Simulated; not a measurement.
Si2Mo in space group P6/mmm (No. 191; Mo on 1a, Si on 2d) at seven volumes, DFT-PBE with PAW potentials, shape and atoms relaxed at each. One row is withheld.

```json
[
 {"V (Å³/atom)": "12.762", "P (GPa)": "19.17"},
 {"V (Å³/atom)": "13.182", "P (GPa)": "11.77"},
 {"V (Å³/atom)": "13.603", "P (GPa)": "5.57"},
 {"V (Å³/atom)": "14.024", "P (GPa)": "0.00"},
 {"V (Å³/atom)": "14.445", "P (GPa)": "-4.66"},
 {"V (Å³/atom)": "14.865", "P (GPa)": "?"},
 {"V (Å³/atom)": "15.286", "P (GPa)": "-12.02"}
]
```

Q: Fit the shown pressures and predict the withheld one.

A: P = (3/2)B₀(x^(7/2) − x^(5/2))[1 + (3/4)(B′ − 4)(x − 1)] with x = (V₀/V)^(2/3). Least squares on the six rows gives V₀ = 14.028 Å³/atom, B₀ = 167 GPa, B′ = 4.09. At V = 14.865, x = 0.9621 and P = -8.60 GPa. The run itself gave -8.67 GPa.

A made-up cell: these elements were put on the sites of a structure type; neither database checked (COD, Materials Project) lists it. It is not the phase usual at ambient conditions (space group No. 139). The cell was relaxed with PBE under the symmetry of its start; its stability against distortions is not shown here. The run is not spin-polarised.

Potentials: the later of the program's two PAW sets.
